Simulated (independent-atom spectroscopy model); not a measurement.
## KEuPdO₃: photoelectron survey

Material: KEuPdO₃, density 6.32 g/cm³ (from a cell in the Crystallography Open Database). Simulated without chemical shifts from Dirac-Slater cross sections, dipole angular factors and TPP-2M paths; analyser transmission is flat. The TPP-2M gap parameter is set to 0, which shortens the paths if the solid is an insulator. At this photon energy non-dipole terms are ignored and TPP-2M is extrapolated. Listed are full shells bound by more than 14 eV, with kinetic energy above 150 eV and area above 1 % of the strongest (a doublet is listed only if both partners pass the cuts on binding and kinetic energy, and then whole if its stronger partner passes 1 %); Auger lines and the 2s levels of N, O and F are left out, and shallow levels are bands in real solids.

Input settings:

```yaml
task: "xps"
elements: ["K", "Eu", "Pd", "O"]
counts: [1, 1, 1, 3]
density: 6.32   # g/cm^3
photon_energy: 5414.7   # eV
source_analyser_angle: 54.7   # deg
valence_electrons: 37
tpp_gap_parameter: 0.0   # eV
```

Conditions: photon energy 5414.7 eV, 54.7° between source and analyser.

```
binding energy (eV)  assignment  relative intensity
               22.0       Eu 5p                 4.1
               32.0       Eu 5s                 1.8
               50.9    Pd 4p3/2                 4.5
               55.7    Pd 4p1/2                 2.5
               87.1       Pd 4s                 3.5
              127.7    Eu 4d5/2                11.4
              133.0    Eu 4d3/2                 8.3
              257.0    Eu 4p3/2                18.7
              284.0    Eu 4p1/2                10.4
              294.6     K 2p3/2                 2.6
              297.3     K 2p1/2                 1.3
              335.2    Pd 3d5/2                 8.4
              340.5    Pd 3d3/2                 6.0
              360.0       Eu 4s                 9.8
              378.6        K 2s                 7.8
              532.0        O 1s                13.0
              532.3    Pd 3p3/2                26.4
              559.9    Pd 3p1/2                14.6
              671.6       Pd 3s                17.0
             1127.5    Eu 3d5/2                54.1
             1158.6    Eu 3d3/2                39.2
             1481.0    Eu 3p3/2                70.7
             1614.0    Eu 3p1/2                37.6
             1800.0       Eu 3s                29.6
             3173.0    Pd 2p3/2               100.0
             3330.0    Pd 2p1/2                52.5
             3604.0       Pd 2s                38.2
             3608.4        K 1s                51.9
```

Question: How do the shares of the listed intensity compare with the atomic fractions?

Answer: Eu: 45.8 % of the intensity, 16.7 % of the atoms; Pd: 42.3 % of the intensity, 16.7 % of the atoms; K: 9.9 % of the intensity, 16.7 % of the atoms; O: 2.0 % of the intensity, 50.0 % of the atoms. Subshell cross sections and mean free paths differ from peak to peak.
